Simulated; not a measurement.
## Ba₂EuSbO₆: relaxation

The input file (plane waves):

```yaml
crystal:
  lattice:
    - [0.042615, 4.114873, 4.075922]
    - [4.357804, -0.159108, 4.277645]
    - [4.21387, 4.172663, -0.015175]
  atoms:
    - { symbol: Sb, position: [0.984797, 0.009879, 0.957945] }
    - { symbol: O, position: [0.79122, 0.237231, 0.247996] }
    - { symbol: O, position: [0.237346, 0.80429, 0.218019] }
    - { symbol: O, position: [0.253225, 0.746137, 0.730282] }
    - { symbol: O, position: [0.77737, 0.228897, 0.746147] }
    - { symbol: O, position: [0.237066, 0.220149, 0.776425] }
    - { symbol: O, position: [0.765583, 0.769261, 0.206944] }
    - { symbol: Eu, position: [0.531373, 0.496838, 0.457363] }
    - { symbol: Ba, position: [0.234483, 0.254224, 0.235372] }
    - { symbol: Ba, position: [0.740708, 0.768911, 0.727181] }
kpoints:
  mp_grid: { grid: [4, 4, 4], shift: [0.5, 0.0, 0.5] }
magnetization:
  spin_polarized: true
scf:
  occupations: { method: cold, width: 0.0339 }
  lower_state_search: "off"
hamiltonian:
  pseudopotentials: { kind: paw }
  xc: pbe
  hubbard: { projectors: atomic, sites: [{ species: Eu, l: f, u_eff: 3.65 }] }
basis:
  ecutwfc: 420
  fft_grid_basis: typed
relax:
  max_steps: 40
  f_tol: 0.03
output:
  forces: true
  stress: true
  eigenvalues: true
  bader: false
  populations: true
  elf: true
  write_potential: true
  volumetric_format: npy
  dos:
    e_range: [-12, 8]
    de: 0.05
    projected: { site_lists: { Ba: [Ba], Eu: [Eu], O: [O], Sb: [Sb] } }
  write_density: true
checkpoint:
  read: saved_state
```

The command:

```bash
dft run input.yaml --threads 2 --pin off --max-ram 4096MiB --backend cpu --events-out ev --progress --plain --runs-dir out
```

Origin of the cell: a strained cell with displaced atoms, so it need not be a known compound.

The saved state is a converged single point of the same cell, with its larger moments on Eu8 up.

Steps:

```csv
step,ΔF (meV/atom),max force component (eV/Å),SCF iterations,step was
1,0.0,8.745,39,accepted
2,-167.4,2.001,9,accepted
3,-198.4,0.095,11,accepted
4,-201.6,0.408,83,accepted
5,-201.1,0.640,18,rejected
6,-205.2,0.169,36,accepted
7,-206.8,0.043,14,accepted
8,-208.8,0.036,108,accepted
9,-207.5,0.177,26,rejected
10,-208.8,0.036,26,accepted
11,-208.9,0.004,8,accepted
12,-208.9,0.004,7,accepted
```

Before:

Space group P1 (No. 1); the run's cell has a = 5.792 Å, b = 6.109 Å, c = 5.930 Å, α = 60.87°, β = 59.78°, γ = 61.34°. Shortest distances: O–Sb 1.78 Å, Eu–O 2.02 Å, Ba–O 2.58 Å, O–O 2.61 Å, Ba–Eu 3.35 Å, Ba–Sb 3.46 Å.

After:

Space group P-1 (No. 2); the run's cell has a = 5.792 Å, b = 6.109 Å, c = 5.930 Å, α = 60.87°, β = 59.78°, γ = 61.34°. Shortest distances: O–Sb 1.99 Å, Eu–O 2.24 Å, Ba–O 2.75 Å, O–O 2.78 Å, Ba–Sb 3.54 Å.

```yaml
crystal:
  lattice:
    - [0.04262, 4.11487, 4.07592]
    - [4.35780, -0.15911, 4.27764]
    - [4.21387, 4.17266, -0.01517]
  atoms:
    - { symbol: Sb, position: [0.00532, 0.00358, 0.98037] }
    - { symbol: O, position: [0.77768, 0.28702, 0.16182] }
    - { symbol: O, position: [0.22937, 0.80814, 0.22735] }
    - { symbol: O, position: [0.23292, 0.72013, 0.79894] }
    - { symbol: O, position: [0.78131, 0.19904, 0.73334] }
    - { symbol: O, position: [0.27115, 0.20935, 0.70419] }
    - { symbol: O, position: [0.73948, 0.79782, 0.25657] }
    - { symbol: Eu, position: [0.50531, 0.50359, 0.48036] }
    - { symbol: Ba, position: [0.26185, 0.24424, 0.22881] }
    - { symbol: Ba, position: [0.74877, 0.76292, 0.73193] }
```

```yaml
Free_energy_lowered_by: 208.9 meV/atom
Final_pressure: 6.49 GPa
Relaxation_steps_listed: 12
Gap_on_the_mesh: 1.20 eV
Site_moments_at_the_end_small_spheres_which_read_low: Eu8 +5.9 μB
Total_moment: 6.00 μB
```

Caveats: no spin-orbit coupling, though heavy elements are present; the SCF threshold is looser than advised for a stress; the given cell is far from equilibrium, with atoms too close or a volume far off; the magnetic state was chosen at the start cell and may not be the lowest after relaxing; the program can leave such a cell on a higher state.

It ran for 46 min on 2 threads of Arm Neoverse V1, on a shared host, peak memory 1.6 GiB, from a saved density.
